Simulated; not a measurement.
Values for one crystal, relaxed and computed with DFT-PBEsol with PAW potentials; other levels are named.

```yaml
volume_per_atom: 15.62 Å³
electronic_character: metallic (no gap) without spin–orbit coupling
Gap with spin–orbit coupling: about 0.13 eV on the mesh and path
Bulk modulus (Birch–Murnaghan fit): 168 GPa
Elastic constants (relaxed ions, GPa): C11 = 345, C12 = 78.7, C44 = -87.9
mechanical_stability: unstable (C has a negative eigenvalue)
zone_centre_stability: no imaginary mode at Γ
```

Problem. Pick the material that matches.
A) Sc2Al, MoSi2 or CaC2 type
B) AlCo, Cmcm (Al on 4c, Co on 4c)
C) ZrTa, rock salt
D) AlIr, rock salt

Solution. D, AlIr, rock salt

Space group Fm-3m (rock salt). The start of the workflow was typed in or built on a structure type; neither database checked (COD, Materials Project) lists it. It is a hypothetical structure: the negative C44 means that it is unstable to shear, so it can't be the stable phase at this level. Symmetry was held in the PBEsol relaxation. No spin polarisation was allowed. As this level gives no gap, shear constants depend on the k-mesh and smearing (Fermi–Dirac, 0.1 eV here). Scalar-relativistic: spin–orbit coupling is off unless named, which matters more the heavier the elements.

Potentials: the earlier of the program's two PAW sets. The files were generated under PBE; for other functionals the program regenerates the frozen cores, and for LDA and PBEsol the local potential too.
